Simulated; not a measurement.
An input:

Input:
```yaml
crystal:
  lattice:
    - [5.6813359219, 0.0, 0.0]
    - [0.0, 5.6813359219, 0.0]
    - [0.0, 0.0, 5.6813359219]
  atoms:
    - { symbol: Hf, position: [0.679785439, 0.820214561, 0.179785439] }
    - { symbol: Hf, position: [0.820214561, 0.179785439, 0.679785439] }
    - { symbol: Hf, position: [0.179785439, 0.679785439, 0.820214561] }
    - { symbol: Hf, position: [0.320214561, 0.320214561, 0.320214561] }
    - { symbol: S, position: [0.9188861424, 0.4188861424, 0.0811138576] }
    - { symbol: S, position: [0.5811138576, 0.5811138576, 0.5811138576] }
    - { symbol: S, position: [0.4188861424, 0.0811138576, 0.9188861424] }
    - { symbol: S, position: [0.0811138576, 0.9188861424, 0.4188861424] }
    - { symbol: O, position: [0.4047229257, 0.5952770743, 0.0952770743] }
    - { symbol: O, position: [0.0952770743, 0.4047229257, 0.5952770743] }
    - { symbol: O, position: [0.9047229257, 0.9047229257, 0.9047229257] }
    - { symbol: O, position: [0.5952770743, 0.0952770743, 0.4047229257] }
kpoints:
  mp_grid: { grid: [5, 5, 5] }
hamiltonian:
  xc: r2scan
  pseudopotentials: { kind: paw }
scf:
  occupations: { method: gaussian, width: 0.01 }
relax:
  f_tol: 0.002
  max_steps: 60
  cell: { stress_tol: 0.015 }
output: { eigenvalues: true }
```

Q: How many symmetry operations and irreducible k-points will the run report?

A: 12 operations, 11 of 125 k-points.

Q: With a cutoff of 500 eV, how many plane waves at Γ?

A: 4697.

It took roughly 2.1 core-minutes on shared server cores.

Space group P2_13. The workflow started from a Materials Project entry (that database holds measured and hypothetical structures alike); the Crystallography Open Database copy checked does not list it. Whether it is the stable phase at ambient conditions was not checked. The cell was relaxed with r²SCAN under the symmetry of its start; whether a distortion lowers the energy is not shown. No spin polarisation was allowed. Spin–orbit coupling is left out wherever it is not named.

Potentials: the later of the program's two PAW sets.

The program is a plane-wave DFT code.
